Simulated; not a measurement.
CsAu:
```
CELL_PARAMETERS angstrom
      4.37322     0.00000     0.00000
      0.00000     4.37322     0.00000
      0.00000     0.00000     4.37322
ATOMIC_POSITIONS crystal
  Au 0.00000 0.00000 0.00000
  Cs 0.50000 0.50000 0.50000
```

Relaxed with PBE. Special points in fractions of this cell's reciprocal vectors: Γ (0.000, 0.000, 0.000); X (0.000, 0.500, 0.000); M (0.500, 0.500, 0.000); R (0.500, 0.500, 0.500).

Q: List the band energies nearest the valence-band maximum at these points for the unnamed program at the PBE level (PAW).

A: In eV from the valence-band maximum; about four levels below and three above (degenerate sets whole), none deeper than 8.9 eV; points with the same levels are listed once.

```json
[
 {"k": "Γ", "below": "-2.27 -2.27 -1.93 -1.93 -1.93", "above": "4.06 4.06 6.27 6.27 6.27"},
 {"k": "X", "below": "-1.93 -1.93 -1.90 -0.90", "above": "1.08 4.10 4.49 4.49"},
 {"k": "M", "below": "-2.06 -2.06 -1.74 -1.04", "above": "3.46 3.46 4.41"},
 {"k": "R", "below": "-1.94 -1.94 -1.94 -1.73 -1.73 0.00", "above": "1.78 1.78 1.78"}
]
```

Space group Pm-3m (CsCl type). The workflow started from an entry of the Crystallography Open Database (COD, 293 K). Whether it is the stable phase at ambient conditions was not checked. The PBE relaxation kept the symmetry of its start; whether a distortion lowers the energy is not shown. Spin–orbit coupling is left out wherever it is not named.

Potentials: the later of the program's two PAW sets.
